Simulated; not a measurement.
This cell of BaF2 is off equilibrium: atoms of a P6_3/mmc crystal were displaced, which lowers the space group to Pnma.

```
CELL_PARAMETERS angstrom
      8.62162     0.00000     0.00000
     -2.15540     3.73327     0.00000
      0.00000     0.00000     5.78989
ATOMIC_POSITIONS crystal
  Ba 0.16667 0.66667 0.24879
  Ba 0.66667 0.66667 0.25121
  Ba 0.33333 0.33333 0.75121
  Ba 0.83333 0.33333 0.74879
  F  0.97647 0.97647 0.49396
  F  0.52353 0.02353 0.50604
  F  0.02353 0.02353 0.99396
  F  0.47647 0.97647 0.00604
  F  0.33333 0.33333 0.28800
  F  0.83333 0.33333 0.21200
  F  0.16667 0.66667 0.71200
  F  0.66667 0.66667 0.78800
```

Computed with LDA (plane waves to 420 eV, PAW, scalar-relativistic). k mesh 9×9×6 (Γ-centred), Fermi-Dirac smearing 0.05 eV. Stress and pressure are positive under compression. Before the displacement, BaF2 was relaxed with its symmetry unable to fall. The undisplaced P6_3/mmc structure comes from the Materials Project and wasn't matched to a measured cell, so whether it has been observed is unchecked; the measured ambient cells at hand have space group No. 225.

Problem. What forces act on the atoms (eV/Å, Cartesian)?

Solution. 
```json
[
 {"atom": "Ba1", "Fx": "-0.049", "Fy": "-0.028", "Fz": "-0.068"},
 {"atom": "Ba2", "Fx": "-0.049", "Fy": "-0.028", "Fz": "0.068"},
 {"atom": "Ba3", "Fx": "0.049", "Fy": "0.028", "Fz": "0.068"},
 {"atom": "Ba4", "Fx": "0.049", "Fy": "0.028", "Fz": "-0.068"},
 {"atom": "F5", "Fx": "-0.081", "Fy": "-0.047", "Fz": "-0.010"},
 {"atom": "F6", "Fx": "0.081", "Fy": "0.047", "Fz": "0.010"},
 {"atom": "F7", "Fx": "0.081", "Fy": "0.047", "Fz": "-0.010"},
 {"atom": "F8", "Fx": "-0.081", "Fy": "-0.047", "Fz": "0.010"},
 {"atom": "F9", "Fx": "-0.016", "Fy": "-0.009", "Fz": "0.096"},
 {"atom": "F10", "Fx": "-0.016", "Fy": "-0.009", "Fz": "-0.096"},
 {"atom": "F11", "Fx": "0.016", "Fy": "0.009", "Fz": "-0.096"},
 {"atom": "F12", "Fx": "0.016", "Fy": "0.009", "Fz": "0.096"}
]
```

Problem. Give the stress tensor in GPa and the pressure.

Solution. 
```
    0.4      0.3      0.0
    0.3      0.1      0.0
    0.0      0.0      1.6
```
The pressure, a third of the trace, is 0.7 GPa.

(For displaced atoms, the force is minus the slope of the energy, and its curvature is a force constant, which sets phonon frequencies.)
